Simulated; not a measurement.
One starting cell of Cs (a generated cell, Cs placed in the fcc structure type) was relaxed twice with the program (plane waves, PAW, scalar-relativistic): with r2SCAN at 500 eV and with PBE at 420 eV. The r2SCAN result:

```
Cs
1.0
    0.00000     3.96531     3.96531
    3.96531     0.00000     3.96531
    3.96531     3.96531     0.00000
Cs
1
Direct
  0.00000   0.00000   0.00000
```

```tsv
quantity	r2SCAN	PBE
space group	Fm-3m	Fm-3m
volume (Å³/atom)	124.70	___
a (Å)	7.931	___
```

**Question.** Fill in the PBE column.

**Answer.** 
- volume (Å³/atom), PBE: 116.61
- a (Å), PBE: 7.755

Both levels end in the same structure; PBE's volume is 6.5 % smaller. Neither column is exact.

No spin polarisation in the result.

The run could not lose the symmetry of its start.

The relaxed structure has the type that Cs is known to take under pressure; here it was relaxed at zero pressure, from a generated start.

The program is a code for electronic structure.
